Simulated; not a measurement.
Input file for the program:

Input:
```yaml
crystal:
  lattice:
    - [4.4080872469, 0.0, 0.0]
    - [-2.2040436234, 3.8175155379, 0.0]
    - [0.0, 0.0, 5.3774057853]
  atoms:
    - { symbol: Ti, position: [0.0, 0.0, 0.0] }
    - { symbol: Ti, position: [0.0, 0.0, 0.5] }
    - { symbol: Ga, position: [0.3333333333, 0.6666666667, 0.75] }
    - { symbol: Ga, position: [0.6666666667, 0.3333333333, 0.25] }
    - { symbol: Pd, position: [0.3333333333, 0.6666666667, 0.25] }
    - { symbol: Pd, position: [0.6666666667, 0.3333333333, 0.75] }
kpoints:
  mp_grid: { grid: [11, 11, 8] }
hamiltonian:
  xc: r2scan
  pseudopotentials: { kind: paw }
scf:
  occupations: { method: gaussian, width: 0.1 }
relax:
  f_tol: 0.01
  max_steps: 60
  cell: { stress_tol: 0.015 }
output: { eigenvalues: true }
```

Output (shortened):

```
Pseudopotential: Ti, paw, valence charge 12
Pseudopotential: Ga, paw, valence charge 13
Pseudopotential: Pd, paw, valence charge 18
Functional definition: r2SCAN
Crystal: 6 atoms, lattice volume = 90.491 Å³
Basis set: ecut = 500 eV, 2263 PW (Γ), exchange–correlation on 144×144×160 points (64 copies of the dense FFT grid, shifted against one another)
Bands: 52, of which v1, the nominal top of the filled ones, is band 43 counted from 1 (42 counted from 0)
Symmetry: 24 space group operations
Space group: P63/mmc (ITA 194), of the structure as read, at distance tolerance 4.5e-5 Å
k-points: 80 of 968
SCF 1 converged in 10 iterations: F = -26564.826433 eV  dr2 = 4.92e-9
relax step   1: F+E_penalty+E_count = -26564.82643309 eV  Δ(F+E_penalty+E_count) = +0.000e0 eV  max|allowed force component| = 7.401e-17 eV/Å  Δτ_max = 0.0000 Å  P = +0.093 GPa  Ω = 90.491 Å³  (10 SCF iters, dr2 threshold 1.00e-7 eV, accepted)
Crystal: 6 atoms, lattice volume = 90.619 Å³
SCF 2 converged in 6 iterations: F = -26564.828742 eV  dr2 = 3.06e-7
relax step   2: F+E_penalty+E_count = -26564.82874232 eV  Δ(F+E_penalty+E_count) = -2.309e-3 eV  max|allowed force component| = 8.789e-17 eV/Å  Δτ_max = 0.0000 Å  P = +0.006 GPa  Ω = 90.619 Å³  energy of the carried Pulay correction = -9.251e-5 eV  (6 SCF …
Crystal: 6 atoms, lattice volume = 90.634 Å³
SCF 3 converged in 5 iterations: F = -26564.829162 eV  dr2 = 1.28e-7
relax step   3: F+E_penalty+E_count = -26564.82916196 eV  Δ(F+E_penalty+E_count) = -4.196e-4 eV  max|allowed force component| = 5.089e-17 eV/Å  Δτ_max = 0.0000 Å  P = +0.071 GPa  Ω = 90.634 Å³  energy of the carried Pulay correction = -8.116e-5 eV  (5 SCF …
Crystal: 6 atoms, lattice volume = 90.712 Å³
SCF 4 converged in 6 iterations: F = -26564.829082 eV  dr2 = 3.91e-9
relax step   4: F+E_penalty+E_count = -26564.82908170 eV  Δ(F+E_penalty+E_count) = +8.025e-5 eV  max|allowed force component| = 7.864e-17 eV/Å  Δτ_max = 0.0000 Å  P = -0.068 GPa  Ω = 90.712 Å³  energy of the carried Pulay correction = -1.628e-4 eV  (6 SCF …
Crystal: 6 atoms, lattice volume = 90.672 Å³
SCF 5 converged in 6 iterations: F = -26564.829131 eV  dr2 = 1.07e-9
relax step   5: F+E_penalty+E_count = -26564.82913101 eV  Δ(F+E_penalty+E_count) = -4.930e-5 eV  max|allowed force component| = 5.397e-17 eV/Å  Δτ_max = 0.0000 Å  P =  0.000 GPa  Ω = 90.672 Å³  energy of the carried Pulay correction = -1.219e-4 eV  (6 SCF …
Crystal: 6 atoms, lattice volume = 90.672 Å³
SCF 6 converged in 7 iterations: F = -26564.829252 eV  dr2 = 2.65e-12
relax step   6: F+E_penalty+E_count = -26564.82925225 eV  Δ(F+E_penalty+E_count) = -1.212e-4 eV  max|allowed force component| = 7.556e-17 eV/Å  Δτ_max = 0.0000 Å  P = +0.001 GPa  Ω = 90.672 Å³  stress off target by 7.44e-3 GPa  SCF on the basis re-selected at …
SCF converged after 7 iterations
Free energy (F): -26564.829252 eV
Harris-Foulkes:  -26564.829252 eV  (|F-HF|=7.28e-12)
Internal energy: -26564.807098 eV  (E = F + TS)
E sigma→0 (E₀):  -26564.818175 eV
Entropy (-TS):   -0.022154 eV (-3.692 meV/atom)
Fermi energy:    16.183760 eV
--- Per-component energies (eV) ---
  E_band       = -675.408126
  E_kinetic    = 1809.749800
  E_local      = -8619.290977  (includes V_loc(G=0)·N_el)
  E_nonlocal   = 1296.638955
  E_hartree    = 3766.614153
  E_xc         = -636.231920
  E_vxc        = -859.490997  (∫ρ·V_xc dr)
  E_paw        = -13660.055483  (= ΣΔE_a)
  E_vpaw       = -1896.922418  (= ΣTr[D̂ρ^β])
  E_aug_tail   = 0.000319  (compensation charges beyond the density's cutoff)
  E_vtau       = 60.678801  (kinetic-family band-sum trace: ∫τ·v_τ [+ j·A + Jᵃ·Aᵃ] dr)
  E_ewald      = -10519.514718
  E_core_change = -2.717227  (= ΣΔE_core)
  E_smearing   = -0.022154  (= −TS)
  E_closure    = 0.000000  (closes the sum)
  Σ components = -26564.829252   (vs F -26564.829252, Δ=0.00e0)
--- Forces (eV/Å), atoms counted from 1 ---
  atom   1  Ti     0.00000000     0.00000000     0.00000000
  atom   2  Ti     0.00000000     0.00000000     0.00000000
  atom   3  Ga     0.00000000     0.00000000     0.00000000
  atom   4  Ga     0.00000000     0.00000000     0.00000000
  atom   5  Pd     0.00000000     0.00000000     0.00000000
  atom   6  Pd     0.00000000     0.00000000     0.00000000
  max |Σ_I F_I| component: 4.63e-17 eV/Å
--- Stress (GPa, compression-positive) ---
       -0.002094       0.000000       0.000000
        0.000000      -0.002094       0.000000
        0.000000       0.000000       0.007442
  P = ⅓ Tr σ = 0.0011 GPa (0.011 kbar)
--- Band table (eV; the first three rows and the last of 80) ---
  k-point 0: bands = ["-71.4419", "-71.4412", "-43.4029", "-43.3108", "-36.3532", "-36.3532", "-36.3497", "-36.3497", "-36.2826", "-36.2727", "-18.7226", "-18.6964", "-18.6964", "-18.6151", "-18.6151", "-18.0381", "1.0407", "1.0436", "1.0636", "1.0636", …
  k-point 1: bands = ["-71.4419", "-71.4413", "-43.3995", "-43.3143", "-36.3531", "-36.3531", "-36.3498", "-36.3498", "-36.2823", "-36.2731", "-18.6974", "-18.6933", "-18.6933", "-18.6182", "-18.6182", "-18.0651", "1.0437", "1.0462", "1.0661", "1.0661", …
  k-point 2: bands = ["-71.4418", "-71.4413", "-43.3896", "-43.3244", "-36.3527", "-36.3527", "-36.3502", "-36.3502", "-36.2813", "-36.2742", "-18.6846", "-18.6846", "-18.6271", "-18.6271", "-18.6254", "-18.1416", "1.0508", "1.0525", "1.0728", "1.0728", …
  k-point 79: bands = ["-71.4416", "-71.4416", "-43.3570", "-43.3570", "-36.3526", "-36.3526", "-36.3515", "-36.3515", "-36.2780", "-36.2780", "-18.6617", "-18.6617", "-18.6589", "-18.6589", "-18.3849", "-18.3849", "1.0693", "1.0693", "1.0957", "1.0957", …
--- Relaxed structure (5 steps of the walk, 5 accepted, 1 SCFs on fresh bases) ---
  F+E_penalty+E_count = -26564.82925225 eV   max|allowed force component| = 7.556e-17 eV/Å   (the final SCF, on the basis selected at the relaxed cell)
  cell:  # Å, volume = 90.6723 Å³
    - [4.395826572988449, -2.8787306904521626e-11, 0.0]
    - [-2.197913286469294, 3.80689748285308, 0.0]
    - [0.0, 0.0, 5.418297537738363]
  atoms:
    - { symbol: Ti, position: [0.0, 0.0, 0.0] }
    - { symbol: Ti, position: [0.0, 0.0, 0.5000000000000001] }
    - { symbol: Ga, position: [0.33333333333333326, 0.6666666666666666, 0.7500000000000002] }
    - { symbol: Ga, position: [0.6666666666666665, 0.33333333333333326, 0.25000000000000006] }
    - { symbol: Pd, position: [0.33333333333333326, 0.6666666666666666, 0.25000000000000006] }
    - { symbol: Pd, position: [0.6666666666666665, 0.33333333333333326, 0.7500000000000002] }
```

Cost: around 2.6 core-minutes (rough) on shared cores.

Space group P6_3/mmc. The workflow started from a Materials Project entry (that database holds measured and hypothetical structures alike); the Crystallography Open Database copy checked does not list it. With Ga and Pd taken as one species the cell has the higher symmetry P6/mmm, so it may be an ordered model of a mixed-site phase. Its standing as an ambient phase is unchecked. The cell was relaxed with r²SCAN under the symmetry of its start; whether a distortion lowers the energy is not shown. The run is not spin-polarised. Spin–orbit coupling is left out wherever it is not named.

Potentials: the later of the program's two PAW sets.

The program is a plane-wave DFT code.
